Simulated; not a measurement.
Input and command of a calculation (plane waves; scalar-relativistic PAW potentials unless the input names others):

```yaml
crystal:
  lattice:
    - [5.6422001372, 0.0, 0.0]
    - [0.0, 5.6422001372, 0.0]
    - [0.0, 0.0, 5.6422001372]
  atoms:
    - { symbol: Sc, position: [0.0, 0.5, 0.25] }
    - { symbol: Sc, position: [0.0, 0.5, 0.75] }
    - { symbol: Sc, position: [0.25, 0.0, 0.5] }
    - { symbol: Sc, position: [0.75, 0.0, 0.5] }
    - { symbol: Sc, position: [0.5, 0.75, 0.0] }
    - { symbol: Sc, position: [0.5, 0.25, 0.0] }
    - { symbol: Nb, position: [0.0, 0.0, 0.0] }
    - { symbol: Nb, position: [0.5, 0.5, 0.5] }
basis:
  ecutwfc: 420
kpoints:
  mp_grid: { grid: [8, 8, 8] }
hamiltonian:
  xc: pbe
scf:
  occupations: { method: gaussian, width: 0.1 }
  conv_thr: 60
  max_iter: 100
output:
  forces: true
  eigenvalues: true
  stress: true
```

```bash
dft run input.yaml --threads 1 --pin off --max-ram 2560MiB --backend cpu --events-out ev --progress --plain --runs-dir out
```

Will this input run?

The program refuses it, because of a keyword of another program (scf.conv_thr: not typed → 60). Without that key it is accepted.

Abridged log:
```
Error: YAML parse error: error: line 23 column 3: unknown field `conv_thr`, expected one of max_iter, algorithm, n_extra_bands, self_checks, convergence, lower_state_search, omitted_lower_state_checks, lower_solution_reach, mixing, occupations, eigensolver, initial_density, exx
  --> <input>:23:3
   |
21 | scf:
22 |   occupations: { method: gaussian, width: 0.1 }
23 |   conv_thr: 60
   |   ^ unknown field `conv_thr`, expected one of max_iter, algorithm, n_extra_bands, self_checks, convergence, lower_state_search, omitted_lower_state_checks, lower_solution_reach, mixing, occupations, eigensolver, initial_density, exx
24 |   max_iter: 100
25 | output:
   |
```